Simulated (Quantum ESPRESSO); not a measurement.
Band energies of Rb$_{2}$O

```xyz
3
Lattice="2.3525 1.3582 3.8932 -2.3525 1.3582 3.8932 0.0000 -2.7164 3.8932" Properties=species:S:1:pos:R:3 pbc="T T T"
O      0.0000     0.0000     0.0000
Rb     0.0000     0.0000     2.9186
Rb     0.0000     0.0000     8.7609
```

PBEsol (pw.x of Quantum ESPRESSO, ONCV potentials, no spin-orbit coupling); path ΓLB1,BZΓX,QFP1Z,LP; energies in eV from the valence-band maximum.

```csv
k (1/Å),point,band 8,band 9,band 10,band 11,band 12,band 13,band 14,band 15
0.00,Γ,-10.01,-10.00,-0.74,-0.72,-0.72,1.49,4.48,4.48
0.47,,-10.26,-10.14,-0.59,-0.48,-0.46,2.99,5.24,5.29
0.82,L,-10.61,-10.36,-0.31,-0.30,-0.28,3.49,5.96,6.07
0.93,,-10.42,-10.32,-0.31,-0.29,-0.29,3.43,5.99,6.09
1.48,B1,-9.74,-9.74,-0.34,-0.33,-0.05,3.03,5.45,5.52
1.48,B,-9.74,-9.74,-0.34,-0.33,-0.05,3.03,5.45,5.52
1.82,,-10.00,-10.00,-0.34,-0.32,-0.17,3.17,5.76,5.93
2.15,Z,-10.60,-10.37,-0.35,-0.30,-0.30,3.51,6.02,6.02
2.27,,-10.50,-10.33,-0.39,-0.32,-0.32,3.46,5.90,5.90
2.84,,-10.03,-10.01,-0.75,-0.70,-0.70,1.64,4.54,4.54
2.96,Γ,-10.01,-10.00,-0.74,-0.72,-0.72,1.49,4.48,4.48
3.26,,-10.13,-9.96,-0.76,-0.64,-0.54,2.31,4.70,4.87
3.76,,-10.30,-9.77,-0.31,-0.28,-0.23,3.07,5.37,6.34
3.96,X,-10.03,-9.71,-0.52,-0.12,-0.10,2.93,5.52,5.90
3.96,Q,-10.03,-9.71,-0.52,-0.12,-0.10,2.93,5.52,5.90
4.07,,-9.91,-9.68,-0.67,-0.06,-0.04,2.82,5.56,5.67
4.29,F,-9.81,-9.66,-0.82,0.00,0.00,2.67,5.51,5.62
4.51,,-9.91,-9.68,-0.68,-0.06,-0.04,2.81,5.55,5.67
4.62,P1,-10.02,-9.70,-0.54,-0.12,-0.09,2.91,5.51,5.88
5.01,,-10.38,-10.18,-0.35,-0.29,-0.27,3.35,5.98,6.07
5.21,Z,-10.60,-10.37,-0.35,-0.30,-0.30,3.51,6.02,6.02
5.21,L,-10.61,-10.36,-0.31,-0.30,-0.28,3.49,5.96,6.07
5.30,,-10.48,-10.32,-0.32,-0.30,-0.28,3.44,5.98,6.10
5.78,P,-10.02,-9.70,-0.54,-0.12,-0.09,2.91,5.51,5.88
```

The PBEsol gap is indirect, 1.49 eV, from F to Γ; the smallest direct gap is 2.21 eV.

Geometry relaxed with PBEsol.

The structure is a Materials Project entry; no match was found in the copy of COD used, and its stability was not checked.
